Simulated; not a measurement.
The following input was run with an electronic-structure code.

```yaml
crystal:
  lattice:
    - [-2.4502937272, 2.5695752586, 4.2768748388]
    - [2.4288722684, -2.4674517325, 4.2038369912]
    - [2.4324607071, 2.4496187124, -4.21650102]
  atoms:
    - { symbol: Na, position: [0.761071811, 0.250752583, 0.4977635869] }
    - { symbol: Na, position: [0.254892078, 0.7563198227, 0.5045463415] }
    - { symbol: Na, position: [0.4955837952, 0.5054445198, 0.0071174428] }
    - { symbol: Cd, position: [-0.0115457495, -0.0125169255, -0.0094254366] }
basis:
  ecutwfc: 420
kpoints:
  mp_grid: { grid: [8, 10, 10] }
hamiltonian:
  xc: pbe
scf:
  occupations: { method: gaussian, width: 0.1 }
output:
  forces: true
  stress: true
  eigenvalues: true
```

It can be run as
```bash
dft run input.yaml --threads 1 --pin off --backend cpu --events-out ev --progress --plain --runs-dir out  # memory cap (--max-ram) not shown
```

Level of theory: DFT PBE, scalar-relativistic, plane waves, PAW.

Part of what the program printed, abridged (iterations and final results):

```
SCF iter   1: F=—  HF=-12713.751493 eV  |F-HF|=—  |Δ(HF+E_count)|=         —  Δρ=8.27e-4  dr2=1.43e-3  ethr=1.77e-3  ⟨swp⟩=5.8  Hψ=45049  notcnv=0
SCF iter   2: F=—  HF=-12713.751686 eV  |F-HF|=—  |Δ(HF+E_count)|=   1.92e-4  Δρ=5.83e-4  dr2=8.05e-4  ethr=3.05e-6  ⟨swp⟩=2.5  Hψ=18758  notcnv=0
SCF iter   3: F=—  HF=-12713.751554 eV  |F-HF|=—  |Δ(HF+E_count)|=   1.31e-4  Δρ=1.60e-4  dr2=7.82e-5  ethr=1.71e-6  ⟨swp⟩=2.0  Hψ=12224  notcnv=0
SCF iter   4: F=—  HF=-12713.751533 eV  |F-HF|=—  |Δ(HF+E_count)|=   2.13e-5  Δρ=6.75e-5  dr2=9.64e-6  ethr=1.66e-7  ⟨swp⟩=2.0  Hψ=12636  notcnv=0
SCF iter   5: F=—  HF=-12713.751530 eV  |F-HF|=—  |Δ(HF+E_count)|=   3.50e-6  Δρ=2.47e-5  dr2=1.28e-6  ethr=2.05e-8  ⟨swp⟩=2.3  Hψ=14658  notcnv=0
SCF iter   6: F=—  HF=-12713.751529 eV  |F-HF|=—  |Δ(HF+E_count)|=   4.55e-7  Δρ=8.79e-6  dr2=1.38e-7  ethr=2.72e-9  ⟨swp⟩=2.0  Hψ=18055  notcnv=0
SCF iter   7: F=-12713.751529 eV  HF=-12713.751529 eV  |F-HF|=1.19e-8  |Δ(HF+E_count)|=   3.69e-8  Δρ=4.84e-6  dr2=1.70e-8  ethr=2.13e-10  ⟨swp⟩=6.3  Hψ=37875  notcnv=0
SCF 1 converged in 7 iterations: F = -12713.751529 eV  dr2 = 1.70e-8
SCF converged after 7 iterations
Free energy (F): -12713.751529 eV
Harris-Foulkes:  -12713.751529 eV  (|F-HF|=1.19e-8)
Internal energy: -12713.743737 eV  (E = F + TS)
E sigma→0 (E₀):  -12713.747633 eV
Entropy (-TS):   -0.007792 eV (-1.948 meV/atom)
Fermi energy:    5.480284 eV
--- Per-component energies (eV) ---
  E_band       = -1189.467796
  E_kinetic    = 868.039482
  E_local      = -7779.112719  (includes V_loc(G=0)·N_el)
  E_nonlocal   = 377.159169
  E_hartree    = 3186.811544
  E_xc         = -293.854497
  E_vxc        = -372.135571  (∫ρ·V_xc dr)
  E_paw        = -4870.934877  (= ΣΔE_a)
  E_vpaw       = -657.050003  (= ΣTr[D̂ρ^β])
  E_aug_tail   = -0.000079  (compensation charges beyond the density's cutoff)
  E_ewald      = -4201.851760
  E_smearing   = -0.007792  (= −TS)
--- Forces (eV/Å), atoms counted from 1 ---
  atom   1  Na     0.06185799    -0.02227388    -0.16280515
  atom   2  Na    -0.03419999    -0.01680724    -0.12831254
  atom   3  Na    -0.07154483     0.00892046     0.11328151
  atom   4  Cd     0.04388633     0.03015941     0.17783332
--- Stress (GPa, compression-positive) ---
        2.982593       0.049662       0.121483
        0.049662       2.362072      -0.308338
        0.121483      -0.308338       2.650836
  P = ⅓ Tr σ = 2.6652 GPa (26.652 kbar)
--- Band table (eV; the first three rows and the last of 404) ---
  k-point 0: bands = ["-97.3567", "-58.4017", "-58.4005", "-58.3946", "-47.4090", "-47.1657", "-47.1604", "-19.3607", "-19.3303", "-19.3259", "-19.1143", "-19.1118", "-19.0853", "-19.0814", "-19.0765", "-19.0743", "-3.2239", "-3.2185", "-3.2088", "-3.1976", "-3.1920", "0.1617", "7.4436", "7.5591", "7.8115", "8.2866", "9.2435", "9.2470", "9.5863"]
  k-point 1: bands = ["-97.3567", "-58.4017", "-58.4005", "-58.3946", "-47.4090", "-47.1656", "-47.1605", "-19.3609", "-19.3306", "-19.3261", "-19.1120", "-19.1104", "-19.0854", "-19.0816", "-19.0794", "-19.0749", "-3.2206", "-3.2187", "-3.2082", "-3.1964", "-3.1928", "0.2824", "6.8211", "7.1509", "7.2784", "8.8954", "9.0158", "9.1404", "10.1570"]
  k-point 2: bands = ["-97.3567", "-58.4017", "-58.4005", "-58.3946", "-47.4090", "-47.1654", "-47.1607", "-19.3614", "-19.3315", "-19.3264", "-19.1116", "-19.1010", "-19.0909", "-19.0844", "-19.0811", "-19.0744", "-3.2231", "-3.2126", "-3.2026", "-3.1995", "-3.1893", "0.6381", "5.9590", "6.4449", "6.6185", "8.4362", "8.7729", "9.2688", "10.2633"]
  k-point 403: bands = ["-97.3567", "-58.4017", "-58.4005", "-58.3946", "-47.4089", "-47.1658", "-47.1605", "-19.3562", "-19.3335", "-19.3293", "-19.1095", "-19.1070", "-19.0941", "-19.0806", "-19.0769", "-19.0756", "-3.2329", "-3.2063", "-3.2045", "-3.1950", "-3.1872", "1.5756", "3.2210", "6.2004", "6.5417", "7.0010", "8.4742", "13.4478", "13.6228"]
```

The calculation finished and met its thresholds.

The PBE single point behind this (4 atoms in its input) needed 22 s on one thread (processor not recorded). The program was a development build.
